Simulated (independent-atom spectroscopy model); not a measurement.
## X-ray reflectivity of Pd / Si

Calculated: specular X-ray reflectivity by Parratt recursion with Névot-Croce roughness and Henke factors; no beam divergence or background; θ is the grazing angle of incidence, not 2θ. Photon energy 6930.3 eV; layers from the top.

```csv
layer,density (g/cm³),thickness (nm),roughness of its top (nm)
Pd,11.9,4.05,0.77
Si,2.33,substrate,0.2
```

```
θ (°)  log₁₀ R
  0.1    -0.02
 0.15    -0.03
  0.2    -0.05
 0.25    -0.08
  0.3    -0.19
 0.35    -0.28
  0.4    -0.37
 0.45    -0.46
  0.5    -0.56
 0.55    -0.66
  0.6    -0.77
 0.65    -0.89
  0.7    -1.01
 0.75    -1.15
  0.8    -1.29
 0.85    -1.43
  0.9    -1.59
 0.95    -1.76
    1    -1.95
 1.05    -2.15
  1.1    -2.37
 1.15    -2.62
  1.2    -2.91
 1.25    -3.24
  1.3    -3.62
 1.35    -3.93
  1.4    -3.95
 1.45    -3.77
  1.5    -3.60
 1.55    -3.49
  1.6    -3.41
 1.65    -3.37
  1.7    -3.36
 1.75    -3.36
  1.8    -3.38
 1.85    -3.41
  1.9    -3.46
 1.95    -3.52
    2    -3.58
 2.05    -3.66
```

The reflectivity stays below one half from 0.4° on. Away from its ends the grid shows 1 minimum deeper than 0.02 in log₁₀ R, and log₁₀ R is -3.7 at 2.05°.
